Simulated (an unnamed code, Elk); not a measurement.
# Do Elk and the unnamed code agree on LuCd (Pm-3m)?

```
Lu Cd
1.0
     3.64099    0.00000    0.00000
     0.00000    3.64099    0.00000
     0.00000    0.00000    3.64099
Lu Cd
1 1
Direct
  0.50000 0.50000 0.50000
  0.00000 0.00000 0.00000
```

Cell and positions are as listed in the database, not relaxed. Both programs use LDA, scalar-relativistic bands, a 8×8×8 mesh for the density and a 12×12×12 mesh for the levels. Elk 11.2.3 with local patches: APW+lo, RKmax 7.5, extra and conduction local orbitals on the fine mesh. The unnamed code: LAPW with a basis error target of 1 meV/atom.

Q: How do the interband spectra along x compare, as means of ε₂ over windows of 3 eV (independent particles; Gaussian lines of σ = 0.15 eV in the unnamed code, Lorentzian lines of half width 0.11 eV in Elk)?

A: 

```tsv
window (eV)	Elk	unnamed code	unnamed code/Elk
3 to 6	6.79	6.77	1.00
6 to 9	2.97	2.96	1.00
9 to 12	1.28	1.27	0.99
12 to 15	0.46	0.44	0.94
15 to 18	0.44	0.43	0.98
18 to 21	0.44	0.44	0.99
21 to 24	0.37	0.36	0.98
24 to 27	0.45	0.43	0.96
```

Lorentzian tails move some weight between windows, most of all next to a gap or a strong peak.

Q: And the Drude plasma energy along x?

A: Elk's sum at the mesh points (smearing 0.11 eV) gives 4.33 eV, the unnamed code's at the mesh points (smearing 0.054 eV) 4.68 eV, and a sum over the unnamed code's slopes with each state quadratic over its cell 4.50 eV. Sums at mesh points hang on mesh and smearing, so their spread is mostly sampling and not basis.

Known limits: filled d bands lie too high at this level, so their transitions start too early; these sums move with the mesh, by several per cent and more for small sheets.

Wall time of the runs with 2 atoms in the input: LDA band structure in the unnamed code, 2.8 min on one thread of Arm Neoverse V1. Each time covers all that its run computed. The hosts were shared with other jobs. The unnamed code was a development build.
